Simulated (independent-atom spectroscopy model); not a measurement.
## X-ray reflectivity of Ga₂O₃ / SrTiO₃

Model calculation of the specular X-ray reflectivity by Parratt recursion with Névot-Croce roughness and Henke factors; no beam divergence or background; θ is the grazing angle of incidence, not 2θ. Photon energy 10000 eV; layers from the top.

```csv
layer,density (g/cm³),thickness (nm),roughness of its top (nm)
Ga₂O₃,5.58,21.1,0.32
SrTiO₃,5.12,substrate,0.94
```

(θ (°), log₁₀ R): (0.090, 0.00), (0.130, -0.01), (0.170, -0.01), (0.210, -0.02), (0.250, -0.08), (0.290, -0.94), (0.330, -1.29), (0.370, -1.60), (0.410, -1.87), (0.450, -2.05), (0.490, -2.22), (0.530, -2.41), (0.570, -2.56), (0.610, -2.67), (0.650, -2.80), (0.690, -2.94), (0.730, -3.05), (0.770, -3.14), (0.810, -3.25), (0.850, -3.36), (0.890, -3.45), (0.930, -3.53), (0.970, -3.62), (1.010, -3.71), (1.050, -3.79), (1.090, -3.86), (1.130, -3.94), (1.170, -4.02), (1.210, -4.09), (1.250, -4.16), (1.290, -4.23), (1.330, -4.30), (1.370, -4.37), (1.410, -4.43), (1.450, -4.50), (1.490, -4.56), (1.530, -4.63), (1.570, -4.69), (1.610, -4.75), (1.650, -4.81), (1.690, -4.87), (1.730, -4.93), (1.770, -4.99), (1.810, -5.05), (1.850, -5.11), (1.890, -5.17), (1.930, -5.23), (1.970, -5.28), (2.010, -5.34), (2.050, -5.40), (2.090, -5.45), (2.130, -5.51), (2.170, -5.57), (2.210, -5.62), (2.250, -5.68), (2.290, -5.74), (2.330, -5.79), (2.370, -5.85), (2.410, -5.90), (2.450, -5.96)

The reflectivity stays below one half from 0.29° on. Away from its ends the grid shows no minima deeper than 0.02 in log₁₀ R, and log₁₀ R is -6.0 at 2.45°.
